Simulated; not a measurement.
**Computed properties of LuIn3**

LuIn3:
```xyz
4
Lattice="4.6108 0.0000 0.0000 0.0000 4.6108 0.0000 0.0000 0.0000 4.6108" Properties=species:S:1:pos:R:3 pbc="T T T"
Lu     0.0000     0.0000     0.0000
In     0.0000     2.3054     2.3054
In     2.3054     0.0000     2.3054
In     2.3054     2.3054     0.0000
```

Space group Pm-3m (No. 221), Cu3Au type; conventional cell a = b = c = 4.611 Å, α = β = γ = 90.00°.

Method: plane-wave PAW PBE. Geometry: relaxed at this level of theory. Other levels are named where they apply.

Cell and energy:

```json
{
  "volume_per_atom": "24.51 Å³",
  "density": "8.80 g/cm³",
  "Formation energy from the elements (no fitted shifts)": "-0.32 eV/atom"
}
```

Electronic structure:

```json
{
  "electronic_character": "metallic (no gap)",
  "Density of states at the Fermi level": "0.54 states/eV per atom (mean over ±0.08 eV)"
}
```

Mechanics:

```json
{
  "Bulk modulus (Birch–Murnaghan fit)": "55.4 GPa",
  "Pressure derivative B′": "4.9"
}
```

The workflow started from an entry of the Crystallography Open Database (COD). Its standing as an ambient phase is unchecked. The cell was relaxed with PBE under the symmetry of its start; whether a distortion lowers the energy is not shown. The references are the lowest solids computed at this level, not always the standard phases. Spin–orbit coupling is left out wherever it is not named.

Potentials: the later of the program's two PAW sets.
